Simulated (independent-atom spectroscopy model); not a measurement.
Calculated for a thin film: kinematic factor at the mean atomic weight, Rutherford cross section in the laboratory frame with L'Ecuyer screening, area = atoms × cross section. Energy loss, isotope splitting and nuclear resonances are left out, resolution is ideal, and atoms about as light as the ion give no peak. Conditions: 2 MeV ⁴He ions, scattering angle 170°.

Problem. Which composition gives this spectrum?

| energy (keV) | relative intensity |
| --- | --- |
| 1639 | 21.8 |
| 1660 | 73.2 |
| 1765 | 100.0 |

In this model the signal per atom, relative to the largest, is 0.437 for the peak at 1639, 0.488 for the peak at 1660, 1.00 for the peak at 1765.

A. Rb₃I₂Br
B. Rb₂IBr
C. Rb₃I₂Br₃
D. Rb₂I₄Br

Solution. A. Assignments: 1639 Br, 1660 Rb, 1765 I. Intensity over signal per atom gives Br 21.8/0.437 ≈ 50, Rb 73.2/0.488 ≈ 150, I 100.0/1.00 ≈ 100, in the ratio 1 : 3 : 2.
